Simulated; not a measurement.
Input:

Input:
```yaml
crystal:
  lattice:
    - [0.0, 2.2508419862, 2.2508419862]
    - [2.2508419862, 0.0, 2.2508419862]
    - [2.2508419862, 2.2508419862, 0.0]
  atoms:
    - { symbol: N, position: [0.0, 0.0, 0.0] }
    - { symbol: Hf, position: [0.5, 0.5, 0.5] }
kpoints:
  mp_grid: { grid: [16, 16, 16] }
basis: { xc_grid: 2 }
hamiltonian:
  xc: pbesol
  pseudopotentials: { kind: paw }
scf:
  occupations: { method: gaussian, width: 0.05 }
relax:
  f_tol: 0.002
  max_steps: 60
  cell: { stress_tol: 0.03 }
output: { eigenvalues: true }
```

Output (shortened):

```
Pseudopotential: N, paw, valence charge 5
Pseudopotential: Hf, paw, valence charge 26
Functional definition: PBEsol
Crystal: 2 atoms, lattice volume = 22.807 Å³
Basis set: ecut = 420 eV, 459 PW (Γ), exchange–correlation on 48×48×48 points (8 copies of the dense FFT grid, shifted against one another)
Bands: 20, of which v1, the nominal top of the filled ones, is band 16 counted from 1 (15 counted from 0)
Symmetry: 48 space group operations
Space group: Fm-3m (ITA 225), of the structure as read, at distance tolerance 2.8e-5 Å
k-points: 145 of 4096
SCF iter   1: F=—  HF=-15980.254013 eV  |F-HF|=—  |Δ(HF+E_count)|=         —  Δρ=8.51e-3  dr2=1.45e-2  ethr=1.77e-3  ⟨swp⟩=5.1  Hψ=12417  notcnv=0
preconditioner: auto → Kerker (q_TF=auto, 2.871 Å⁻¹)
SCF iter   2: F=—  HF=-15980.250133 eV  |F-HF|=—  |Δ(HF+E_count)|=   3.88e-3  Δρ=2.43e-3  dr2=9.79e-4  ethr=4.66e-5  ⟨swp⟩=1.9  Hψ=4609  notcnv=0  defer=48
SCF iter   3: F=—  HF=-15980.249912 eV  |F-HF|=—  |Δ(HF+E_count)|=   2.21e-4  Δρ=8.91e-4  dr2=1.22e-4  ethr=3.16e-6  ⟨swp⟩=2.0  Hψ=3357  notcnv=0  defer=48
SCF iter   4: F=—  HF=-15980.249896 eV  |F-HF|=—  |Δ(HF+E_count)|=   1.57e-5  Δρ=3.36e-4  dr2=1.65e-5  ethr=3.92e-7  ⟨swp⟩=2.0  Hψ=5090  notcnv=0  defer=48
SCF iter   5: F=—  HF=-15980.249870 eV  |F-HF|=—  |Δ(HF+E_count)|=   2.58e-5  Δρ=9.53e-5  dr2=1.39e-6  ethr=5.32e-8  ⟨swp⟩=2.2  Hψ=4926  notcnv=0  defer=48
SCF iter   6: F=—  HF=-15980.249872 eV  |F-HF|=—  |Δ(HF+E_count)|=   1.60e-6  Δρ=1.94e-5  dr2=5.33e-8  ethr=3.23e-10  ⟨swp⟩=5.2  Hψ=14791  notcnv=0
SCF iter   7: F=-15980.249872 eV  HF=-15980.249872 eV  |F-HF|=1.04e-8  |Δ(HF+E_count)|=   7.74e-8  Δρ=4.78e-6  dr2=3.67e-9  ethr=1.72e-10  ⟨swp⟩=4.8  Hψ=10642  notcnv=0
SCF 1 converged in 7 iterations: F = -15980.249872 eV  dr2 = 3.67e-9
relax step   1: F+E_penalty+E_count = -15980.24987180 eV  Δ(F+E_penalty+E_count) = +0.000e0 eV  max|allowed force component| = 0.0 eV/Å  Δτ_max = 0.0000 Å  P = -0.027 GPa  Ω = 22.807 Å³  (7 SCF iters, dr2 threshold 1.00e-7 eV, accepted)
Crystal: 2 atoms, lattice volume = 22.807 Å³
iter 1 solved again at ethr=7.22e-9 eV; its pass at ethr=3.10e-3 eV (dr2=2.24e-6 eV) is discarded
SCF iter   1: F=—  HF=-15980.249874 eV  |F-HF|=—  |Δ(HF+E_count)|=         —  Δρ=4.93e-6  dr2=3.94e-9  ethr=7.22e-9  ⟨swp⟩=3.8  Hψ=21718  notcnv=0
preconditioner: auto → Kerker (q_TF=auto, 2.871 Å⁻¹)
SCF iter   2: F=—  HF=-15980.249872 eV  |F-HF|=—  |Δ(HF+E_count)|=   1.73e-6  Δρ=3.91e-6  dr2=2.08e-9  ethr=1.27e-11  ⟨swp⟩=2.6  Hψ=5737  notcnv=0
SCF iter   3: F=—  HF=-15980.249872 eV  |F-HF|=—  |Δ(HF+E_count)|=  1.55e-10  Δρ=2.34e-6  dr2=7.80e-10  ethr=6.72e-12  ⟨swp⟩=2.0  Hψ=4056  notcnv=0
SCF iter   4: F=—  HF=-15980.249872 eV  |F-HF|=—  |Δ(HF+E_count)|=  2.11e-10  Δρ=9.18e-7  dr2=1.42e-10  ethr=2.52e-12  ⟨swp⟩=1.0  Hψ=2943  notcnv=0
SCF iter   5: F=—  HF=-15980.249872 eV  |F-HF|=—  |Δ(HF+E_count)|=  2.18e-11  Δρ=3.20e-7  dr2=1.88e-11  ethr=1.00e-12  ⟨swp⟩=1.0  Hψ=2900  notcnv=0
SCF iter   6: F=-15980.249872 eV  HF=-15980.249872 eV  |F-HF|=3.64e-12  |Δ(HF+E_count)|=  3.64e-12  Δρ=7.85e-8  dr2=1.09e-12  ethr=1.00e-12  ⟨swp⟩=5.5  Hψ=12914  notcnv=0
SCF 2 converged in 6 iterations: F = -15980.249872 eV  dr2 = 1.09e-12
relax step   2: F+E_penalty+E_count = -15980.24987181 eV  Δ(F+E_penalty+E_count) = -8.573e-9 eV  max|allowed force component| = 0.0 eV/Å  Δτ_max = 0.0000 Å  P = -0.027 GPa  Ω = 22.807 Å³  stress off target by 2.67e-2 GPa  SCF on the basis re-selected at this …
basis re-selected at this cell: Δ(F+E_penalty+E_count) = -8.573e-9 eV, ΔP =  0.000 GPa vs the last step
the relaxation is at rest under the 48 symmetry operations that the run kept from its start: a minimum is not shown …
SCF converged after 6 iterations
Free energy (F): -15980.249872 eV
Harris-Foulkes:  -15980.249872 eV  (|F-HF|=3.64e-12)
Internal energy: -15980.248803 eV  (E = F + TS)
E sigma→0 (E₀):  -15980.249337 eV
Entropy (-TS):   -0.001069 eV (-0.534 meV/atom)
Fermi energy:    23.959557 eV
--- Per-component energies (eV) ---
  E_band       = 186.812254
  E_kinetic    = 557.393200
  E_local      = -4693.919436  (includes V_loc(G=0)·N_el)
  E_nonlocal   = -1192.584765
  E_hartree    = 2229.815908
  E_xc         = -359.055453
  E_vxc        = -344.581890  (∫ρ·V_xc dr)
  E_paw        = -6929.698291  (= ΣΔE_a)
  E_vpaw       = 1400.873200  (= ΣTr[D̂ρ^β])
  E_aug_tail   = 0.000093  (compensation charges beyond the density's cutoff)
  E_ewald      = -5593.479249
  E_core_change = 1.279190  (= ΣΔE_core)
  E_smearing   = -0.001069  (= −TS)
  E_closure    = 0.000000  (closes the sum)
  Σ components = -15980.249872   (vs F -15980.249872, Δ=0.00e0)
  [band-id]    e_kinetic+e_local+e_nonlocal+2·e_hartree+e_vxc+e_vpaw+e_augmentation_tail = 186.812216   (vs E_band 186.812254, Δ=-3.82e-5)
--- Forces (eV/Å), atoms counted from 1 ---
  atom   1  N      0.00000000     0.00000000     0.00000000
  atom   2  Hf     0.00000000     0.00000000     0.00000000
  max |Σ_I F_I| component: 0.0 eV/Å
--- Stress (GPa, compression-positive) ---
       -0.026704       0.000000       0.000000
        0.000000      -0.026704       0.000000
        0.000000       0.000000      -0.026704
  P = ⅓ Tr σ = -0.0267 GPa (-0.267 kbar)
--- Band table (eV; the first three rows and the last of 145) ---
  k-point 0: bands = ["-38.6649", "-7.0666", "-7.0666", "-7.0666", "6.4503", "11.3875", "11.3875", "11.3875", "11.4237", "11.5277", "11.5277", "11.5277", "21.0597", "21.0597", "21.0597", "23.5662", "23.5662", "23.5662", "25.8438", "25.9152"]
  k-point 1: bands = ["-38.6624", "-7.1092", "-7.0700", "-7.0700", "6.5423", "11.3883", "11.3910", "11.3910", "11.4258", "11.5247", "11.5247", "11.5278", "20.6390", "20.8071", "20.8071", "23.6951", "23.7073", "23.7073", "26.1362", "26.2318"]
  k-point 2: bands = ["-38.6554", "-7.2284", "-7.0799", "-7.0799", "6.8055", "11.3917", "11.4011", "11.4011", "11.4319", "11.5165", "11.5165", "11.5282", "19.7063", "20.2274", "20.2274", "23.9121", "24.0732", "24.0732", "26.8784", "27.0490"]
  k-point 144: bands = ["-38.5782", "-7.6515", "-7.6515", "-7.4313", "8.1526", "11.4411", "11.4546", "11.4546", "11.4787", "11.4787", "11.5054", "11.5467", "17.7943", "18.4723", "18.4723", "25.1123", "25.1123", "29.5897", "29.6118", "30.1928"]
--- Relaxed structure (1 steps of the walk, 1 accepted, 1 SCFs on fresh bases) ---
  F+E_penalty+E_count = -15980.24987181 eV   max|allowed force component| = 0.0 eV/Å   (the final SCF, on the basis selected at the relaxed cell)
  cell:  # Å, volume = 22.8068 Å³
    - [0.0, 2.2508419862, 2.2508419862]
    - [2.2508419862, 0.0, 2.2508419862]
    - [2.2508419862, 2.2508419862, 0.0]
  atoms:
    - { symbol: N, position: [0.0, 0.0, 0.0] }
    - { symbol: Hf, position: [0.5, 0.5, 0.5] }
```

Cost: very roughly 15 core-seconds on shared cores.

Symmetry was held in the PBEsol relaxation. The run is not spin-polarised. Scalar-relativistic: spin–orbit coupling is off unless named, which matters more the heavier the elements.

Potentials: the later of the program's two PAW sets.

The program is a plane-wave DFT code.
